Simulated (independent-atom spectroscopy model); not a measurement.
**KSiH₃: neutron scattering length density**

Material: KSiH₃, density 1.459 g/cm³ (from a DFT-relaxed cell). Calculated from tabulated bound coherent scattering lengths (real part) and cross sections, with absorption scaled as 1/v; nuclear scattering only.

Wavelength 4.75 Å, hydrogen as the natural mixture.

| Property | Result |
| --- | --- |
| Scattering length density | -0.426 × 10⁻⁶ Å⁻² |
| Critical q | none (negative SLD) |
| Absorption coefficient | 0.108 cm⁻¹ |
| Incoherent coefficient | 3.02 cm⁻¹ |
| N × coherent cross section (no crystal structure) | 0.114 cm⁻¹ |
| 1/e length, absorption and incoherent | 3.20 mm |
| X-ray scattering length density at Cu Kα (rₑNΣf₁, Henke) | 12.9 × 10⁻⁶ Å⁻² |
